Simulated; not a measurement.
An input for a plane-wave PAW code:

```yaml
crystal:
  lattice:
    - [0.0, 2.6898589773, 2.6898589773]
    - [5.3797179546, 2.6898589773, 2.6898589773]
    - [5.3797179546, 5.3797179546, 0.0]
  atoms:
    - { symbol: Pa, position: [0.0, 0.0, 0.0], spin: 2.0 }
    - { symbol: H, position: [0.25, 0.25, 0.0] }
    - { symbol: H, position: [0.75, 0.75, 0.0] }
    - { symbol: Pa, position: [0.0, 0.0, 0.5], spin: -2.0 }
    - { symbol: H, position: [0.25, 0.25, 0.5] }
    - { symbol: H, position: [0.75, 0.75, 0.5] }
basis:
  ecutwfc: 420
  ecutrho_ratio: 4
kpoints:
  mp_grid: { grid: [10, 10, 5] }
hamiltonian:
  xc: pbe
  hubbard: { sites: [{ species: Pa, l: f, u_eff: 3.0 }] }
scf:
  occupations: { method: gaussian, width: 0.05 }
  lower_state_search: "off"
output:
  forces: true
  stress: true
  eigenvalues: true
  populations: true
  hubbard: { sites: [{ species: Pa, l: f }] }
magnetization:
  spin_polarized: true
checkpoint:
  read: start.run
```

Launched as:
```sh
dft run input.yaml --threads 2 --pin off --max-ram 2662MiB --backend cpu --events-out ev --progress --plain --runs-dir out
```

The folder start.run holds the converged state of an earlier run on the same cell, on a coarser mesh; the run starts from that state's density and uses only the symmetry operations that the state has.

The start was a prototype's sites filled with these elements, not a measured cell.

Before reading the output: what should come out?

Pressure 0.0 GPa, gap on the mesh zero (metallic), site spin moments Pa 0.80, -0.80 μB (PBE+U, scalar-relativistic).

The output:

```
checkpoint.read: the saved state is not known to keep all of this run's symmetry; the run is made under 8 of its 16 symmetry operations, on 93 k-points of its mesh in the place of 63
H: projections on atomic orbitals take those of the free atom 1s1, of charge +0.00 (hamiltonian.pseudopotentials.projection_atoms); the dataset's partial waves leave at most 1.2e-11 of an orbital's norm unspanned inside its sphere
band count auto-derived: 33 (N_el = 30.0; filled up to band 15; 23 by the electrons, moments and atoms)
Pseudopotentials: kind: paw
Pseudopotential: Pa, paw, valence charge 13, recommended cutoff 420 eV (normal), Pa.paw
Pseudopotential: H, paw, valence charge 1, recommended cutoff 420 eV (normal), H.paw
Crystal: 6 atoms, lattice volume = 77.848 Å³
Basis set: ecut = 420 eV, 1489 PW (Γ), exchange–correlation on 54×90×108 points (8 copies of the dense FFT grid, shifted against one another)
Bands: 33, of which v1, the nominal top of the filled ones, is band 15 counted from 1 (14 counted from 0)
Symmetry: 8 space group operations
k-points: 93 of 500
Initial density: read from a saved state, or passed on in memory by an earlier SCF of this step, an earlier step, the calling program or the single point that the run made first
Starting moments: Σ|m| = 4 μB on 2 of 6 sites; this step starts from the density that it was given
Initial wavefunctions: pseudopotential atomic-orbital guess
Functional: x = pbe(κ = 0.804, μ = 0.21951), c = pbe(β = 0.06672)
iter 1 solved again at ethr=1.18e-6 eV; its pass at ethr=3.10e-3 eV (dr2=3.54e-4 eV) is discarded
```

```
SCF iter   1: F=—  HF=-27358.050719 eV  |F-HF|=—  |Δ(HF+E_count)|=         —  Δρ=4.11e-4 (↑4.11e-4 ↓4.11e-4)  dr2=3.01e-4  dr2_m=6.32e-5  M=0.000 μB ∫|m|=2.378 μB
SCF iter   2: F=—  HF=-27358.050784 eV  |F-HF|=—  |Δ(HF+E_count)|=   6.57e-5  Δρ=3.20e-4 (↑3.20e-4 ↓3.19e-4)  dr2=1.72e-4  dr2_m=4.15e-5  M=0.000 μB ∫|m|=2.380 μB
SCF iter   3: F=—  HF=-27358.050949 eV  |F-HF|=—  |Δ(HF+E_count)|=   1.65e-4  Δρ=8.75e-5 (↑8.75e-5 ↓8.74e-5)  dr2=6.83e-6  dr2_m=3.16e-6  M= 0.000 μB ∫|m|=2.386 μB
SCF iter   4: F=—  HF=-27358.050974 eV  |F-HF|=—  |Δ(HF+E_count)|=   2.51e-5  Δρ=2.56e-5 (↑2.56e-5 ↓2.56e-5)  dr2=2.80e-7  dr2_m=3.36e-7  M= 0.000 μB ∫|m|=2.388 μB
SCF iter   5: F=—  HF=-27358.050979 eV  |F-HF|=—  |Δ(HF+E_count)|=   5.22e-6  Δρ=1.82e-5 (↑1.82e-5 ↓1.82e-5)  dr2=2.17e-7  dr2_m=1.54e-7  M=0.000 μB ∫|m|=2.388 μB
SCF iter   6: F=-27358.050983 eV  HF=-27358.050983 eV  |F-HF|=3.25e-8  |Δ(HF+E_count)|=   3.81e-6  Δρ=5.77e-6 (↑5.77e-6 ↓5.59e-6)  dr2=4.82e-8  dr2_m=1.03e-8  M= 0.000 μB ∫|m|=2.389 μB
SCF iter   7: F=-27358.050983 eV  HF=-27358.050983 eV  |F-HF|=3.38e-10  |Δ(HF+E_count)|=   7.68e-8  Δρ=1.10e-6 (↑9.56e-7 ↓1.10e-6)  dr2=3.62e-9  dr2_m=1.48e-10  M=0.000 μB ∫|m|=2.389 μB
```

```
SCF 1 converged in 7 iterations: F = -27358.050983 eV  dr2 = 3.62e-9
SCF converged after 7 iterations
Magnetization: 0.0000 μB (15.0000 up, 15.0000 down)
Absolute magnetization: 2.3565 μB (∫|ρ↑−ρ↓|, with the PAW one-centre terms)
Per-site moments (μB) at R_I (Å): [(0.79507, 0.96091), (0.00000, 0.96091), (0.00000, 0.96091), (-0.79507, 0.96091), (0.00000, 0.96091), (0.00000, 0.96091)]
Free energy (F): -27358.050983 eV
E sigma→0 (E₀):  -27358.049150 eV
Entropy (-TS):   -0.003667 eV (-0.611 meV/atom)
Fermi energy:    13.773789 eV
--- Forces (eV/Å), atoms counted from 1 ---
  atom   1  Pa     0.00000000     0.00000000     0.00000000
  atom   2  H     -0.00000654     0.00000000     0.00000000
  atom   3  H      0.00000654     0.00000000     0.00000000
  atom   4  Pa     0.00000000     0.00000000     0.00000000
  atom   5  H      0.00000654     0.00000000     0.00000000
  atom   6  H     -0.00000654     0.00000000     0.00000000
--- Stress (GPa, compression-positive) ---
       -0.136202       0.000000       0.000000
        0.000000       0.011344       0.000000
        0.000000       0.000000       0.011356
  P = ⅓ Tr σ = -0.0378 GPa (-0.378 kbar)
--- Löwdin populations: 6 sites ---
  site symbol       q [e]    m [muB]
     0     Pa     12.8921     1.1380
     1      H      1.0373     0.0000
     2      H      1.0373     0.0000
     3     Pa     12.8921    -1.1380
     4      H      1.0373     0.0000
     5      H      1.0373     0.0000
--- Occupation matrices: 2 shells (run DFT+U table (all-electron-ortho-atomic); ε = 5.61e-4) ---
  Pa0 f_5F up     Tr n = 1.2243  λ = 0.006 0.007 0.056 0.059 0.067 0.067 0.964
  Pa0 f_5F dn     Tr n = 0.2202  λ = 0.003 0.006 0.007 0.047 0.048 0.048 0.062
  Pa3 f_5F up     Tr n = 0.2202  λ = 0.003 0.006 0.007 0.047 0.048 0.048 0.062
  Pa3 f_5F dn     Tr n = 1.2243  λ = 0.006 0.007 0.056 0.059 0.067 0.067 0.964
```

It took roughly 70 core-seconds on a shared host.

Open d and f shells can converge to several self-consistent states; this is the one that the run reached. No spin–orbit coupling, a notable omission for heavy elements. The order of the orbitals lowers the symmetry: the run keeps 8 of the 16 point operations that the cell and its moments have. Site moments are of spin, integrated over atomic spheres. Outside insulating oxides and halides a U of this size tends to overlocalise the f electrons and swell the cell by several per cent or more; the magnetism that it makes in a metal isn't a prediction either.
